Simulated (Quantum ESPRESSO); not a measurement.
```
CELL_PARAMETERS angstrom
     -4.36722     4.36722     2.50191
      4.36722    -4.36722     2.50191
      4.36722     4.36722    -2.50191
ATOMIC_POSITIONS crystal
  Si 0.40870 0.90670 0.85244
  Si 0.09330 0.94574 0.50200
  Si 0.05426 0.55626 0.14756
  Si 0.44374 0.59130 0.49800
  O  0.75593 0.19072 0.02261
  O  0.80928 0.83189 0.56521
  O  0.16811 0.73332 0.97739
  O  0.26668 0.24407 0.43479
  O  0.32839 0.62861 0.29224
  O  0.37139 0.66363 0.69978
  O  0.33637 0.03615 0.70776
  O  0.96385 0.67161 0.30022
```
Geometry: a computed entry of the Materials Project; it was not checked against measured cells. It is SiO2 in I-4; whether this form has been observed was not checked. Stability against distortions was not tested. Forces on the atoms reach 0.12 eV/Å at this level.

A lattice sum over point charges, one formal value an element (Si +4, O -2), with no Sternheimer factor, costs far less than a self-consistent run. Taken along the main axis of each site's self-consistent tensor, it gives:

```tsv
site	V along that axis, point charges (a.u.)
Si (atoms 1, 2, 3, 4)	-0.012
O1 (atoms 5, 6, 7, 8)	0.440
O2 (atoms 9, 10, 11, 12)	0.419
```

Problem. How do the values of a PBE PAW density (pw.x of a modified build of Quantum ESPRESSO, JTH datasets) with the all-electron reconstruction of Petrilli and co-workers compare?

Solution. 
```csv
site,"Vzz, PAW (a.u.)",PAW over point charges
Si,0.060,-4.8
O1,0.947,2.2
O2,0.921,2.2
```
Along that axis the sign differs on Si.  Cores are frozen. Against all-electron runs on small test molecules, this scheme's |Vzz| missed by −6 % on Si, −2 to +6 % on O.
